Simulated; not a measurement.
Relaxed KNbO$_{3}$ (tetragonal-perovskite type, space group P4mm):

```yaml
crystal:
  lattice:
    - [3.99268, 0.00000, 0.00000]
    - [0.00000, 3.99268, 0.00000]
    - [0.00000, 0.00000, 4.22274]
  atoms:
    - { symbol: Nb, position: [0.50000, 0.50000, 0.45861] }
    - { symbol: K, position: [0.00000, 0.00000, 0.94096] }
    - { symbol: O, position: [0.50000, 0.50000, 0.89285] }
    - { symbol: O, position: [0.50000, 0.00000, 0.40679] }
    - { symbol: O, position: [0.00000, 0.50000, 0.40679] }
```

In each cell atom 4 (O, nearest neighbour Nb at 2.008 Å; its periodic images, 4.0 Å or more away, move with it) moves by s·(0.577, 0.577, 0.577) (along Cartesian [111]), the rest being held.

These are PBE (plane waves to 420 eV, PAW, scalar-relativistic) values and carry that method's errors. k mesh 7×7×6 (Γ-centred), Fermi-Dirac smearing 0.05 eV. Energies are smeared free energies. KNbO3 is run without spin polarisation. KNbO3 was relaxed with its symmetry unable to fall. This is a high-temperature form of KNbO3. The zero of ΔE is the undisplaced structure.

```csv
s (Å),ΔE (meV/cell)
-0.200,115.3
-0.160,73.2
-0.120,41.0
-0.080,18.1
-0.040,4.5
0.000,0.0
0.040,4.6
0.080,18.6
0.120,42.3
0.160,withheld
0.200,121.3
```

Task: Fit a polynomial form (powers 2, 3, 4) to the given rows and predict ΔE at s = 0.160.

Result: Least squares on the 10 given rows: ΔE = (2853)·s² + (375.9)·s³ + (2601)·s⁴, in meV/cell with s in Å; root-mean-square residual 0.03 meV/cell. At 0.160 the fit gives 76.3 meV/cell; the calculation gives 76.3 meV/cell, the same to the digits shown. The quadratic term alone would give 73.0 meV/cell.

(A displaced cell: forces are minus the slopes of the energy, force constants its curvatures, and phonons follow from these.)
